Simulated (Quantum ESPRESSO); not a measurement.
Ge4Si2PGa, a curve over one atom's position

Computed values, not a measurement. The program is pw.x of Quantum ESPRESSO 7.5 (plane-wave density functional theory). The cell is made up: 8 atoms on a zincblende/diamond lattice, with randomly drawn elements, strain and displacements, not relaxed. PseudoDojo standard norm-conserving files (v0.5 for PBE, v0.4.1 for LDA and PBEsol) set the functional; there is no spin polarisation, spin-orbit coupling or dispersion term, and the masses in the input are unused placeholders.

Seven runs move atom 7 (Si, counted in the order of the input) along y and keep all else fixed.

Input of the run at +0.0402:

```
&control calculation='scf', pseudo_dir='./dojo.nc.sr.pbe.v0_5.standard.upf', outdir='./o', disk_io='medium', tprnfor=.true., tstress=.true. /
&system ibrav=0, nat=8, ntyp=4, nbnd=51, ecutwfc=79.96652505, nosym=.true., tot_charge=0,
 occupations='smearing', smearing='fd', degauss=0.0073498644
/
&electrons conv_thr=7.350e-09, electron_maxstep=60, /
ATOMIC_SPECIES
Ga 1.0 Ga.upf
Ge 1.0 Ge.upf
P 1.0 P.upf
Si 1.0 Si.upf
CELL_PARAMETERS angstrom
5.5535 0.0371 0.0224
0.0371 5.5286 0.0266
0.0224 0.0266 5.6136
ATOMIC_POSITIONS angstrom
Ge -0.0478 0.1018 -0.0917
Si 0.1823 2.8623 2.7551
Ge 2.8629 0.1027 2.9062
P 2.8061 2.8964 -0.0751
Ga 1.4177 1.3247 1.4904
Ge 1.3594 4.3213 4.2075
Si 4.1002 1.3302 4.2659
Ge 4.2303 4.2344 1.429
K_POINTS automatic
6 6 6 1 1 1
```

```
shift of atom 7 along y (Å)  free energy less that of the input shown (eV)  Fx on atom 7 (eV/Å)  Fy on atom 7 (eV/Å)  Fz on atom 7 (eV/Å)  pressure (GPa)  iterations
                    -0.0841                                         0.5413                0.970                5.009               -0.047            5.20          10
                    -0.0561                                         0.4050                0.986                4.724               -0.115            4.95          10
                    +0.0402                                         0.0000                1.063                3.671               -0.345            4.21          10
                    +0.0539                                        -0.0492                1.077                3.514               -0.377            4.12          10
                    +0.0718                                        -0.1102                1.097                3.305               -0.420            4.01          10
                    +0.0841                                        -0.1500                1.111                3.161               -0.449            3.94          10
                    +0.0944                                        -0.1819                1.123                3.039               -0.474            3.88          10
```

A cubic fit gives dFy/dy = -11.04 eV/Å² at zero shift. Across the table the free energy follows the integral of the force to within 0.1 meV. A rerun of one of the cells at 1377 eV and a 8 x 8 x 8 mesh moved values by no more than 0.002 eV in energy, 0.02 GPa in stress and 0.004 eV/Å in force.